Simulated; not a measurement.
**Sensitivity of the gradients in SnO with an O vacancy to the input**

Cell: a supercell of SnO (space group P4/nmm) built from a Materials Project structure (computed, not necessarily an observed phase), with all atoms left at the host's positions.

```yaml
crystal:
  lattice:
    - [7.62739, 0.00000, 0.00000]
    - [0.00000, 7.62739, 0.00000]
    - [0.00000, 0.00000, 9.77383]
  atoms:
    - { symbol: Sn, position: [0.00000, 0.25000, 0.11769] }
    - { symbol: Sn, position: [0.00000, 0.25000, 0.61769] }
    - { symbol: Sn, position: [0.00000, 0.75000, 0.11769] }
    - { symbol: Sn, position: [0.00000, 0.75000, 0.61769] }
    - { symbol: Sn, position: [0.50000, 0.25000, 0.11769] }
    - { symbol: Sn, position: [0.50000, 0.25000, 0.61769] }
    - { symbol: Sn, position: [0.50000, 0.75000, 0.11769] }
    - { symbol: Sn, position: [0.50000, 0.75000, 0.61769] }
    - { symbol: Sn, position: [0.25000, 0.00000, 0.38231] }
    - { symbol: Sn, position: [0.25000, 0.00000, 0.88231] }
    - { symbol: Sn, position: [0.25000, 0.50000, 0.38231] }
    - { symbol: Sn, position: [0.25000, 0.50000, 0.88231] }
    - { symbol: Sn, position: [0.75000, 0.00000, 0.38231] }
    - { symbol: Sn, position: [0.75000, 0.00000, 0.88231] }
    - { symbol: Sn, position: [0.75000, 0.50000, 0.38231] }
    - { symbol: Sn, position: [0.75000, 0.50000, 0.88231] }
    - { symbol: O, position: [0.25000, 0.25000, 0.50000] }
    - { symbol: O, position: [0.25000, 0.75000, 0.00000] }
    - { symbol: O, position: [0.25000, 0.75000, 0.50000] }
    - { symbol: O, position: [0.75000, 0.25000, 0.00000] }
    - { symbol: O, position: [0.75000, 0.25000, 0.50000] }
    - { symbol: O, position: [0.75000, 0.75000, 0.00000] }
    - { symbol: O, position: [0.75000, 0.75000, 0.50000] }
    - { symbol: O, position: [0.00000, 0.00000, 0.00000] }
    - { symbol: O, position: [0.00000, 0.00000, 0.50000] }
    - { symbol: O, position: [0.00000, 0.50000, 0.00000] }
    - { symbol: O, position: [0.00000, 0.50000, 0.50000] }
    - { symbol: O, position: [0.50000, 0.00000, 0.00000] }
    - { symbol: O, position: [0.50000, 0.00000, 0.50000] }
    - { symbol: O, position: [0.50000, 0.50000, 0.00000] }
    - { symbol: O, position: [0.50000, 0.50000, 0.50000] }
```

Atoms are numbered from 1 in the order listed; like atoms form one site, named after its first atom.

Reference run. Method: Kohn–Sham DFT, PBE, plane waves and PAW, scalar-relativistic, 420 eV cutoff, Γ-centred 3×3×2 k-points, Fermi–Dirac smearing 0.01 eV, cell charge +2.

**Question.** The input is changed as follows: `hamiltonian.xc`: pbe → pbesol; `scf.lower_state_search`: not typed → standard. What happens to V_zz (10²¹ V/m²) and η?

**Answer.** 

```
site  atom  V_zz reference  η reference  V_zz changed  η changed
 Sn1     1          -14.62         0.67        -14.32       0.70
 Sn2     2          -16.62         0.03        -16.11       0.03
 Sn3     3          -16.45         0.07        -15.94       0.07
 Sn4     4          -16.62         0.00        -16.12       0.00
 O17    17            1.08         0.00          1.06       0.00
 O18    18            1.15         0.49          1.11       0.48
 O19    19            0.87         0.10          0.84       0.11
 O23    23            1.39         0.00          1.36       0.00
 O24    24            1.87         0.15          1.83       0.14
 O25    25            1.08         0.19          1.05       0.19
```

The largest change of V_zz is on Sn3, from -16.45 to -15.94. In per cent, |V_zz| changes by -3 to -2 on Sn (all sites that start above 2). Sites with |V_zz| of 0.02 or less aren't listed. SCF iterations: 9 and 10.

On the reference run: The run isn't spin-polarised, and a state with spin may lie lower. The defect repeats with the cell of 31 atoms, so it feels its images: sites between two images don't show the values beside a lone defect, and zeros or small values of η there can come from the images' arrangement. O and Sn carry a gradient in the pure host already, so the values there aren't the defect's effect alone. A uniform background compensates the cell's charge. The defect cell has no gap above 0.1 eV on its mesh, so the values can hang on the smearing and the k-mesh. Without spin–orbit coupling (the program notes it for Sn) the gradients can shift by some per cent, and by up to a factor of two, as the program warns. The neighbours have not yet relaxed around the defect (largest force 0.60 eV/Å), so a real crystal will differ.

Cost: of two timed runs behind this (inputs of 31 atoms), the shorter took 1.7 min of wall time and the longer 1.8 min, on one thread of Arm Neoverse V2. Launch command: `dft run input.yaml --threads 1 --pin off --max-ram 3072MiB --backend cpu --events-out ev --progress --plain --runs-dir out`. The machines were shared with other jobs. The program was a development build.
